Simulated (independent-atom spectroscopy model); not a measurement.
**X-ray reflectivity of CuO / BaTiO₃ / In₂O₃ / Au / GaAs**

Model calculation of the specular X-ray reflectivity by Parratt recursion with Névot-Croce roughness and Henke factors; no beam divergence or background; θ is the grazing angle of incidence, not 2θ. Photon energy 8047.8 eV; layers from the top.

```tsv
layer	density (g/cm³)	thickness (nm)	roughness of its top (nm)
CuO	5.56	45.5	0.15
BaTiO₃	5.37	1.83	0.33
In₂O₃	6.21	2.03	0.61
Au	17.63	5.11	0.68
GaAs	5.32	substrate	0.84
```

```csv
θ (°),log₁₀ R
0.07,0.00
0.09,0.00
0.11,-0.01
0.13,-0.01
0.15,-0.01
0.17,-0.01
0.19,-0.01
0.21,-0.01
0.23,-0.02
0.25,-0.02
0.27,-0.02
0.29,-0.03
0.31,-0.06
0.33,-0.75
0.35,-0.29
0.37,-0.52
0.39,-0.35
0.41,-0.91
0.43,-0.39
0.45,-0.58
0.47,-0.83
0.49,-0.52
0.51,-0.67
0.53,-1.00
0.55,-0.71
0.57,-0.75
0.59,-1.14
0.61,-1.05
0.63,-0.91
0.65,-1.15
0.67,-1.51
0.69,-1.25
0.71,-1.24
0.73,-1.64
0.75,-1.90
0.77,-1.58
0.79,-1.66
0.81,-2.26
0.83,-2.43
0.85,-2.01
```

The reflectivity stays below one half from 0.37° on. Away from its ends the grid shows 9 minima deeper than 0.02 in log₁₀ R, and log₁₀ R is -2.0 at 0.85°.
